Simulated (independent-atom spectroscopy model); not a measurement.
Angle-resolved photoemission from 0.54 nm HfN on InP

Model calculation of the angle-resolved photoelectron peak ratio of a uniform film on a substrate, with effective attenuation lengths from TPP-2M inelastic mean free paths (nominal band gaps) corrected for elastic scattering by the single-scattering albedo, Dirac-Hartree-Slater cross sections, magic-angle geometry in the dipole approximation. Angles are from the surface normal. Film HfN (12.83 g/cm³) on InP (4.81 g/cm³), photon energy 1486.7 eV, peaks Hf 4d5/2 (film) and In 3d5/2 (substrate).

Attenuation lengths: 1.51 nm for the film peak in the film, 1.28 nm for the substrate peak in the film and 1.98 nm in the substrate.

The ratio is R = R∞·[1 − exp(−d/(L_f cos θ))]/exp(−d/(L_s cos θ)), with L_f and L_s the first two lengths and R∞ = 1.039 the ratio of the bulk signals, which holds the third.

```tsv
emission angle (°)	film/substrate ratio
0	0.477
10	0.486
20	0.516
30	0.572
40	0.672
45	0.749
50	0.854
55	1.01
```
